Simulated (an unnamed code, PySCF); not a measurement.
Problem. Name substances whose values fall in all of these windows: orbital gap 3.7 to 5.4 eV (r2SCAN/def2-TZVPD, PySCF); vertical ionisation energy (to the doublet) 7.4 to 11 eV (CCSD(T)/CBS(def2-TZVPPD,def2-QZVPPD), the unnamed code).

Solution. One answer among several that fit: 

```json
[
 {"substance": "ClIn (SMILES [Cl][In])", "orbital gap": "4.33 eV", "vertical ionisation energy (to the doublet)": "9.40 eV", "conditions": "gas phase, geometry PBE0-D3(BJ)/def2-TZVP; geometry B3LYP-D3(BJ)/def2-TZVP (unnamed code). Frozen core, no spin-orbit coupling"}
]
```

Stability and synthesis are not judged here.
